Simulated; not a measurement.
Cu₃Ge in space group P-6m2 (No. 187; Cu on 1b, Cu on 2i, Ge on 1a) at seven volumes, DFT-LDA with PAW potentials, shape and atoms relaxed at each. One row is withheld.

```csv
V (Å³/atom),P (GPa)
11.181,17.50
11.549,?
11.918,4.82
12.287,0.00
12.655,-3.99
13.024,-7.29
13.392,-10.00
```

Task: Fit the shown pressures and predict the withheld one.

Result: Third-order Birch–Murnaghan: P = (3/2)B₀(x^(7/2) − x^(5/2))[1 + (3/4)(B′ − 4)(x − 1)] with x = (V₀/V)^(2/3). Least squares on the six rows gives V₀ = 12.287 Å³/atom, B₀ = 145.3 GPa, B′ = 5.18. At V = 11.549, x = 1.0422 and P = 10.57 GPa. The run itself gave 10.60 GPa.

The first step of the workflow began from a Materials Project structure, measured or hypothetical; the Crystallography Open Database copy checked does not list it. Its standing as an ambient phase is unchecked. Symmetry was held in the LDA relaxation; its stability against distortions is not shown here. The run is not spin-polarised. Its formation energy is positive at this level, so the cell may be metastable or incomplete.

Potentials: the later of the program's two PAW sets.
